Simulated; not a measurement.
# zincblende-structured CuAs

The computed numbers are results of PBE, scalar-relativistic (no spin polarisation) in a plane-wave PAW code at 420 eV, Γ-centred 12×12×12 mesh, 0.05 eV Gaussian smearing. The datasets are the program's generated set soft_2.

```xyz
2
Lattice="0.0000 2.7255 2.7255 2.7255 0.0000 2.7255 2.7255 2.7255 0.0000" Properties=species:S:1:pos:R:3 pbc="T T T"
Cu    0.0000    0.0000    0.0000
As    1.3628    1.3628    1.3628
```

The structure was built from a prototype; whether the compound forms in it isn't claimed.

The run above is the reference. The same cell was run again with other input settings; several of them aren't fit for production, so the rows show the settings' effect and aren't properties of the material.

| keys changed | outcome | ΔE (meV/atom) | P (GPa) | gap on the mesh (eV) | cell moment (μB) | largest force component (eV/Å) | SCF iterations | rough core-seconds | new warnings |
| --- | --- | --- | --- | --- | --- | --- | --- | --- | --- |
| none (reference) | converged | 0.0 | 0.0 | metal | – | 0.000 | – | – | – |
| hamiltonian.xc: "pbe" → "revpbe"; kpoints.mp_grid.grid: [12, 12, 12] → [6, 6, 6]; hamiltonian.dispersion: "d3bj" | converged | – | -4.9 | metal | – | 0.000 | 7 | 0.6 | – |
| hamiltonian.hubbard: {"sites": [{"species": "Cu", "l": "d", "u_eff": 5.0}], "double_counting": "fll"}; scf.occupations.method: "gaussian" → "methfessel_paxton"; scf.occupations.width: 0.05 → 0.001 | converged | – | 1.1 | metal | – | 0.000 | 18 | 4 | filled band counts differ across k points |
| scf.n_extra_bands: 16; scf.algorithm: "density_mixing" | converged | 0.0 | 0.0 | metal | – | 0.000 | 6 | 1.8 | – |
| scf.occupations.method: "gaussian" → "fermi_dirac"; scf.occupations.width: 0.05 → 0.025 | converged | 0.0 | 0.0 | metal | – | 0.000 | 6 | 2.2 | – |

These changes also left energy (to 0.1 meV/atom), pressure, gap, moment and forces as in the reference: scf.lower_state_search: "light"; scf.algorithm: "density_mixing"; scf.mixing.preconditioner: "kerker_dos".

ΔE is the energy with the smearing extrapolated to zero. It is left out where the change alters the Hamiltonian or the spin treatment. The varied runs start from atomic densities (corrected by the program's trained start where that serves), with the default search for lower states unless a row changes it.

What happens with these changes: basis.ecutwfc: 420 → "550 eV"; scf.initial_density.chi_scale: 0.3; scf.occupations.width: 0.05 → null; scf.occupations.method: "gaussian" → "tetrahedron_uncorrected"?

outcome converged, ΔE (meV/atom) 24.9, P (GPa) 0.3, gap on the mesh (eV) metal, largest force component (eV/Å) 0.000, SCF iterations 11, rough core-seconds 3, new warnings band table not solved further.

What happens with these changes: hamiltonian.hubbard: {"sites": [{"species": "Cu", "l": "d", "u_eff": 6.0}], "double_counting": "fll"}?

outcome converged, P (GPa) 1.4, gap on the mesh (eV) metal, largest force component (eV/Å) 0.000, SCF iterations 9, rough core-seconds 3, new warnings filled band counts differ across k points.

The pair part of a dispersion correction pulls inward (a three-body part mostly pushes out), and in metals and ionic crystals with large ions it often overbinds.

Hardware for the timed runs behind this: 2 threads of AMD EPYC 9R45 (Zen 5). The hosts were shared with other jobs. The program was a development build.
